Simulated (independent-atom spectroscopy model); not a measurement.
Simulated for a thin foil from relativistic binary-encounter-Bethe cross sections with tabulated yields, Coster-Kronig feeding and branching; no absorption or detector response. Only a fixed set of main lines is modelled (Kα, Kβ; from Sc Lℓ, Lη, Lα, Lβ1-4,6,15, Lγ1-3; from Gd Mα and Mβ, which are rough), and Siegbahn partners within 80 eV are merged at their weighted mean. Lines under 0.5 % are left out. Conditions: 200 keV beam, spectrum up to 20 keV.

**Question.** Which composition gives this spectrum?

| energy (keV) | relative intensity |
| --- | --- |
| 1.293 | 4.2 |
| 1.339 | 1.6 |
| 1.481 | 97.8 |
| 1.526 | 42.1 |
| 1.598 | 5.7 |
| 1.792 | 3.9 |
| 1.876 | 1.4 |
| 2.042 | 100.0 |
| 2.124 | 41.3 |
| 2.171 | 0.63 |
| 2.196 | 6.6 |
| 2.219 | 1.2 |
| 2.304 | 0.51 |
| 2.503 | 0.96 |
| 11.908 | 68.7 |
| 13.290 | 10.5 |
| 13.469 | 0.79 |
| 15.691 | 17.6 |
| 15.775 | 33.7 |
| 17.662 | 8.4 |
| 17.969 | 1.2 |

In this model the signal per atom, relative to the largest, is 0.978 for the peak at 1.481, 1.00 for the peak at 2.042.

A. ZrBr
B. ZrBr₂
C. ZrBr₃
D. Zr₂Br

**Answer.** A. Assignments: 1.293 Br Lℓ, 1.339 Br Lη, 1.481 Br Lα1,2, 1.526 Br Lβ1, 1.598 Br Lβ3,4, 1.792 Zr Lℓ, 1.876 Zr Lη, 2.042 Zr Lα1,2, 2.124 Zr Lβ1, 2.171 Zr Lβ6, 2.196 Zr Lβ3,4, 2.219 Zr Lβ2,15, 2.304 Zr Lγ1, 2.503 Zr Lγ2,3, 11.908 Br Kα1,2, 13.290 Br Kβ1,3, 13.469 Br Kβ2, 15.691 Zr Kα2, 15.775 Zr Kα1, 17.662 Zr Kβ1,3, 17.969 Zr Kβ2. Intensity over signal per atom gives Br 97.8/0.978 ≈ 100, Zr 100.0/1.00 ≈ 100, in the ratio 1 : 1.
